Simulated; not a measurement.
BAs (zinc blende, F-43m) under volume change, PBE (plane waves, PAW), scaled uniformly.

```csv
V (Å³/atom),E − E(relaxed) (meV/atom),P (GPa),gap on the k-mesh (eV)
12.653,54.2,15.02,1.11
13.070,22.8,9.23,1.14
13.488,5.4,4.26,1.17
13.905,0.0,0.00,1.20
14.322,4.9,-3.65,1.23
14.739,18.6,-6.78,1.26
15.156,39.8,-9.45,1.28
```

Problem. What does a third-order Birch–Murnaghan fit give for V₀, B₀ and B′?

Solution. V₀ = 13.90 Å³/atom, B₀ = 131 GPa, B′ = 4.1.

Problem. How does the gap respond to pressure near equilibrium?

Solution. dE_g/d ln V ≈ 1.0 eV, so dE_g/dP = −(dE_g/d ln V)/B₀ ≈ -7.5 meV/GPa (for the gap sampled on this mesh).

The cell was relaxed with PBE under the symmetry of its start. Scalar-relativistic: spin–orbit coupling is off unless named, which matters more the heavier the elements.

Potentials: the earlier of the program's two PAW sets.
